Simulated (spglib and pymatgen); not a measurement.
Film: AlIr, Pm-3m (No. 221), a = b = c = 2.9945 Å, α = β = γ = 90.00°.

Substrate: Al2O3, R-3c, hexagonal axes (No. 167), a = b = 4.8050 Å, c = 13.1162 Å, α = β = 90.00°, γ = 120.00°; face (110).

### Question
Find a small coincidence cell for low-index faces of AlIr on Al2O3 (110), and its misfit.

### Answer
Several could match; the one computed here: lattice matching after Zur and McGill, cells up to 250 Å², about 3 % in length and 1 % in angle, strain as put on the film; geometry alone, chemistry at the interface ignored.

```tsv
film face	film meshes	substrate meshes	area (Å²)	side 1 (Å)	side 2 (Å)	angle (°)	strain 1 (%)	strain 2 (%)
(001)	20	5	181.9	11.93	15.53	79.1	-0.4	+1.7
(110)	14	5	181.9	5.18	35.17	87.4	-0.2	+2.6
(111)	none	–	–	–	–	–	–	–
(211)	10	6	218.3	13.12	16.65	90.0	-2.1	+1.5
```

Al2O3: The structure is the DFT-relaxed one (GGA, GGA+U or r2SCAN) of Materials Project entry mp-1143.

The structure is the DFT-relaxed one (GGA, GGA+U or r2SCAN) of Materials Project entry mp-1885. Worked out with spglib and pymatgen to 0.01 Å.
